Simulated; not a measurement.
## AlGa₃O₆ and its competing phases

All numbers below come from DFT PBE, scalar-relativistic, plane waves, PAW. All cells share a 420 eV cutoff and Γ-centred k meshes spaced at most about 0.3 Å⁻¹ (2π included). No spin polarisation.

Energies over the elements count from the elements' standard structures at the same level (O₂ as a molecule), with no fitted energy shifts.

These are static total energies at zero pressure.

The competitors are the elements and 9 reference phases of this chemical system (from databases or known types, among them Al11O18, Al2O, Al2O3, Al3Ga, AlGa3, AlO2, Ga2O, Ga2O3), relaxed at the same level; some compounds that the Crystallography Open Database lists (AlO) aren't among them, so the margin is a lower bound.

The candidate was reached from: Al/Ga ordered on a cell of Al2O3.

```
CELL_PARAMETERS angstrom
3.05397 0.00000 0.00000
0.58375 4.92085 0.00000
0.44539 1.51027 7.87185
ATOMIC_POSITIONS crystal
Al 0.62272 0.33226 0.10044
Ga 0.28587 0.96018 0.84215
Ga 0.21193 0.80200 0.28300
Ga 0.75208 0.48139 0.64536
O 0.71610 0.69667 0.40879
O 0.36929 0.67888 0.07923
O 0.29046 0.27435 0.63417
O 0.81782 0.76275 0.76277
O 0.73365 0.17756 0.92017
O 0.13147 0.19066 0.21224
```

The lowest competing mixture at this composition:

| phase | space group | source | share of atoms | ΔE_f (eV/atom) |
| --- | --- | --- | --- | --- |
| Al2O3 | R-3c (No. 167) | Materials Project | 0.2500 | -2.978 |
| Ga2O3 | C2/m (No. 12) | Materials Project | 0.7500 | -1.823 |

**Question.** What are the hull's energy here, the candidate's formation energy and its margin?

**Answer.** The hull lies at -2.112 eV/atom, the weighted sum of the last column. The candidate has -2.034 eV/atom, which is at least 78 meV/atom above it. The candidate matches no cell in the subsets of the Crystallography Open Database and the Materials Project at hand. Whether it is a true minimum wasn't tested by phonons.
